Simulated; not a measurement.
ZrIr in space group Cmcm (No. 63; Zr on 4c, Ir on 4c) at seven volumes, plane-wave PAW PBEsol, shape and atoms relaxed at each. One row is withheld.

```tsv
V (Å³/atom)	P (GPa)
16.177	22.60
16.711	13.85
17.244	6.37
17.777	0.00
18.311	-5.42
18.844	-10.01
19.377	?
```

Question: Fit the shown pressures and predict the withheld one.

Answer: Third-order Birch–Murnaghan: P = (3/2)B₀(x^(7/2) − x^(5/2))[1 + (3/4)(B′ − 4)(x − 1)] with x = (V₀/V)^(2/3). Least squares on the six rows gives V₀ = 17.778 Å³/atom, B₀ = 195.3 GPa, B′ = 4.32. At V = 19.377, x = 0.9442 and P = -13.97 GPa. The run itself gave -13.85 GPa.

The start of the workflow was typed in or built on a structure type; the Crystallography Open Database copy checked does not list it. COD files the formula under space group No. 221. Whether it is the stable phase at ambient conditions was not checked. The cell was relaxed with PBEsol under the symmetry of its start; whether a distortion lowers the energy is not shown. The run is not spin-polarised. Scalar-relativistic: spin–orbit coupling is off unless named, which matters more the heavier the elements.

Potentials: the later of the program's two PAW sets.
